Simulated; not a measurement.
Data:

ScPd₃N:
```yaml
crystal:
  lattice:
    - [4.14384, 0.00000, 0.00000]
    - [0.00000, 4.14384, 0.00000]
    - [0.00000, 0.00000, 4.14384]
  atoms:
    - { symbol: Sc, position: [0.00000, 0.00000, 0.00000] }
    - { symbol: Pd, position: [0.00000, 0.50000, 0.50000] }
    - { symbol: Pd, position: [0.50000, 0.00000, 0.50000] }
    - { symbol: Pd, position: [0.50000, 0.50000, 0.00000] }
    - { symbol: N, position: [0.50000, 0.50000, 0.50000] }
```

This is the PBEsol-relaxed structure.

**Question.** All from DFT-PBEsol with PAW potentials, unless another level is named. Estimate the electronic character.

**Answer.** metallic (no gap).

**Question.** Predict the formation energy from the elements (no fitted shifts).

**Answer.** -0.28 eV/atom.

**Question.** Predict the density of states at the Fermi level.

**Answer.** 0.33 states/eV per atom (mean over ±0.08 eV).

**Question.** And the gap with spin–orbit coupling?

**Answer.** none (metallic).

Space group Pm-3m (anti-perovskite). The start of the workflow was typed in or built on a structure type; neither database checked (COD, Materials Project) lists it. Its standing as an ambient phase is unchecked. The cell was relaxed with PBEsol under the symmetry of its start; phonons show weakly imaginary modes. No spin polarisation was allowed. The references are the lowest solids computed at this level, not always the standard phases (solids in place of the gases). Scalar-relativistic: spin–orbit coupling is off unless named, which matters more the heavier the elements.

Potentials: the later of the program's two PAW sets.
